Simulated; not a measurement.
Mg2Ge (anti-fluorite): energy over volume and axial ratio

Mg₂Ge (anti-fluorite)

```
Mg2Ge
1.0
    0.00000     3.18355     3.18355
    3.18355     0.00000     3.18355
    3.18355     3.18355     0.00000
Ge Mg
1 2
Direct
  0.00000   0.00000   0.00000
  0.25000   0.25000   0.25000
  0.75000   0.75000   0.75000
```

Grid over V/V₀ and (c/a)/(c/a)₀, subscript 0 meaning the relaxed cell; the conventional c axis lies along z; no internal relaxation.

These are r2SCAN (plane waves to 500 eV, PAW, scalar-relativistic) values and carry that method's errors. k mesh 9×9×9 (Γ-centred), Fermi-Dirac smearing 0.05 eV. Energies are smeared free energies. Compression counts positive. Mg2Ge was relaxed with its symmetry unable to fall. The zero of ΔE is the relaxed starting cell.

ΔE (eV/atom), with V/V₀ across and (c/a)/(c/a)₀ down:

| (c/a)/(c/a)₀ \ V/V₀ | 0.960 | 0.980 | 1.000 | 1.020 | 1.040 |
|---|---|---|---|---|---|
| 0.920 | 0.0382 | 0.0331 | 0.0313 | 0.0325 | 0.0364 |
| 0.960 | 0.0141 | 0.0092 | 0.0076 | 0.0090 | 0.0131 |
| 1.000 | 0.0064 | 0.0015 | 0.0000 | 0.0015 | 0.0056 |
| 1.040 | 0.0136 | 0.0087 | 0.0071 | 0.0085 | 0.0126 |
| 1.080 | 0.0345 | 0.0295 | 0.0277 | 0.0290 | 0.0329 |

σzz − σxx (GPa), with V/V₀ across and (c/a)/(c/a)₀ down:

```
(c/a)/(c/a)₀ \ V/V₀  0.960  0.980  1.000  1.020  1.040
-------------------  -----  -----  -----  -----  -----
0.920                 8.81   8.56   8.32   8.08   7.85
0.960                 4.37   4.25   4.13   4.02   3.91
1.000                 0.00   0.00   0.00   0.00   0.00
1.040                -4.32  -4.20  -4.09  -3.97  -3.87
1.080                -8.59  -8.36  -8.13  -7.91  -7.69
```

What the scan shows:

| Item | Result |
|---|---|
| Shear modulus C′ = (C11 − C12)/2 (fit, atoms clamped) | 51 GPa |
| Lowest place on the grid | V/V₀ = 1.000, (c/a)/(c/a)₀ = 1.000 (0.0 meV/atom) |
| Highest place on the grid | V/V₀ = 0.960, (c/a)/(c/a)₀ = 0.920 (38.2 meV/atom) |

The 25 points together took very roughly 2.5 core-minutes.

(A scan under strain: stresses follow from slopes of the energy per volume, elastic moduli from its curvatures.)
